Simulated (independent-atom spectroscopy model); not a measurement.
**Electron backscattering and penetration of SrEuNbCrO₆**

Material: SrEuNbCrO₆, density 6.196 g/cm³ (from a DFT-relaxed cell). Monte Carlo simulation with 6000 electron tracks, free-atom Dirac elastic cross sections and the Joy-Luo stopping power; no straggling, secondaries or channelling.

Beam tilt 45° from the normal.

```csv
beam (keV),backscatter coefficient,mean exit energy / beam energy,depth holding 99 % of tracks (nm),median deposition depth (nm),radius holding 90 % of exits (nm)
2,0.38,0.70,38,10,23
3,0.39,0.71,69,19,42
50,0.45,0.76,6500,1800,3800
```

Run: 1.4 s of CPU time on 1 thread of Intel(R) Xeon(R) Processor @ 2.60GHz (shared host), peak memory 0.87 GiB.
